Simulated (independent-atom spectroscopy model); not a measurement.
X-ray reflectivity of Bi₂Se₃ / CuO / GaN

Model calculation of the specular X-ray reflectivity by Parratt recursion with Névot-Croce roughness and Henke factors; no beam divergence or background; θ is the grazing angle of incidence, not 2θ. Photon energy 10000 eV; layers from the top.

| layer | density (g/cm³) | thickness (nm) | roughness of its top (nm) |
| --- | --- | --- | --- |
| Bi₂Se₃ | 6.12 | 23.9 | 0.62 |
| CuO | 5.83 | 10.6 | 0.67 |
| GaN | 6.15 | substrate | 0.37 |

(θ (°), log₁₀ R): (0.070, -0.02), (0.090, -0.02), (0.110, -0.03), (0.130, -0.03), (0.150, -0.04), (0.170, -0.05), (0.190, -0.06), (0.210, -0.08), (0.230, -0.11), (0.250, -0.21), (0.270, -0.68), (0.290, -0.91), (0.310, -1.01), (0.330, -1.40), (0.350, -1.67), (0.370, -1.59), (0.390, -1.65), (0.410, -1.87), (0.430, -2.07), (0.450, -2.16), (0.470, -2.24), (0.490, -2.34), (0.510, -2.39), (0.530, -2.40), (0.550, -2.49), (0.570, -2.70), (0.590, -2.91), (0.610, -2.88), (0.630, -2.79), (0.650, -2.82), (0.670, -2.98), (0.690, -3.19), (0.710, -3.26), (0.730, -3.24), (0.750, -3.28), (0.770, -3.37), (0.790, -3.42), (0.810, -3.43), (0.830, -3.48), (0.850, -3.63), (0.870, -3.83), (0.890, -3.85), (0.910, -3.73), (0.930, -3.69), (0.950, -3.80), (0.970, -4.02), (0.990, -4.19), (1.010, -4.14), (1.030, -4.08), (1.050, -4.13), (1.070, -4.25), (1.090, -4.33), (1.110, -4.33), (1.130, -4.36), (1.150, -4.50), (1.170, -4.68), (1.190, -4.67), (1.210, -4.54), (1.230, -4.51), (1.250, -4.64)

The reflectivity stays below one half from 0.27° on. Away from its ends the grid shows 5 minima deeper than 0.02 in log₁₀ R, and log₁₀ R is -4.6 at 1.25°.
